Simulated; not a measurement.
Al₅Rh and its competing phases

The calculation used DFT PBE, scalar-relativistic, plane waves, PAW. Settings: cutoff 420 eV, Γ-centred meshes spaced at most about 0.3 Å⁻¹, and about 0.25 Å⁻¹ or finer for metals (2π included), Gaussian smearing. No spin polarisation.

Energies over the elements count from the elements' standard structures at the same level, with no fitted energy shifts.

These are static total energies at zero pressure.

The competitors are the elements and 4 reference phases of this chemical system (from databases or known types: Al5Rh2, Al9Rh2, AlRh, AlRh3), relaxed at the same level; other known phases may be missing.

The candidate was reached from: CaAu5 type (F-43m).

```cif
data_structure
_symmetry_space_group_name_H-M 'P 1'
_symmetry_Int_Tables_number 1
_cell_length_a 5.1320
_cell_length_b 5.1320
_cell_length_c 5.1320
_cell_angle_alpha 60.000
_cell_angle_beta 60.000
_cell_angle_gamma 60.000
_cell_volume 95.57
loop_
_atom_site_label
_atom_site_type_symbol
_atom_site_fract_x
_atom_site_fract_y
_atom_site_fract_z
_atom_site_occupancy
Al1 Al 0.37516 0.37516 0.87451 1
Al2 Al 0.87451 0.37516 0.37516 1
Al3 Al 0.75000 0.75000 0.75000 1
Al4 Al 0.37516 0.37516 0.37516 1
Al5 Al 0.37516 0.87451 0.37516 1
Rh1 Rh 0.00000 0.00000 0.00000 1
```

Q: Into what would it decompose?

A: Its formation energy is 0.036 eV/atom. The lowest competing mixture at this composition is this:

```tsv
phase	space group	source	share of atoms	ΔE_f (eV/atom)
Al	-	element	0.0833	0.000
Al9Rh2	P2_1/c (No. 14)	Materials Project	0.9167	-0.494
```

The mixture lies at -0.453 eV/atom, and the candidate lies 0.49 eV/atom above it. The candidate matches no cell in the subsets of the Crystallography Open Database and the Materials Project at hand. The margin is far too high for a likely synthesis.
